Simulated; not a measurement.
## What DFT gives for NaSe2

```xyz
6
Lattice="4.0715 0.0000 0.0000 0.0000 4.0715 0.0000 0.0000 0.0000 8.2151" Properties=species:S:1:pos:R:3 pbc="T T T"
Se    0.0000    0.0000    0.0000
Se    2.0358    2.0358    0.0000
Se    2.0358    0.0000    5.1345
Se    0.0000    2.0358    3.0807
Na    2.0358    0.0000    2.1359
Na    0.0000    2.0358    6.0792
```

Level: r2SCAN, no spin polarisation; 500 eV; 8×8×4 Γ-centred mesh; gaussian occupations (width 0.2406 eV); the program, fixed geometry.

**Stress.** The pressure is -0.7 GPa (compression positive), so with the atoms held at these fractions the cell would first shrink. The principal stresses -2.1, -2.1, 2.1 GPa differ, so its shape would change too.
**Formation energy.** -0.17 eV an atom against the elements' usual phases (free molecules for gases, crystals otherwise, with no correction for O₂ or N₂), so it is bound against them; other compounds may still compete. Relaxing would lower it.
**Charges.** Bader charges in e: Na +0.84, Se -0.53 to -0.32. In the mean Na gives up most and Se takes most.
**Contacts.** Se–Se at 2.88 Å: least valence density 0.27 e/Å³ and ELF 0.41 there. Se–Na at 2.95 Å: least valence density 0.08 e/Å³ and ELF 0.03 there. These are pseudo-fields; inside the PAW spheres they differ from the all-electron ones.
**Forces.** The largest is on Se3 (and as large on other atoms): 0.66 eV/Å, components (0.00, 0.00, -0.66). It makes 0° with the line to a nearest neighbour, Na5 at 3.00 Å, pointing towards it.
**At the Fermi level.** It is a metal, with about 6.7 states/eV a cell as the mean within 0.25 eV of the Fermi level, mostly Se p (98 %).

Origin: a known structure type with other elements, at an estimated volume, so it need not be a known compound. Caveats: many states at the Fermi level without spin polarisation, so a magnetic state may lie lower; wide smearing.

The run behind this (6 atoms in its input) took 79 s (wall time) on one thread (processor not recorded). The program was a development build.
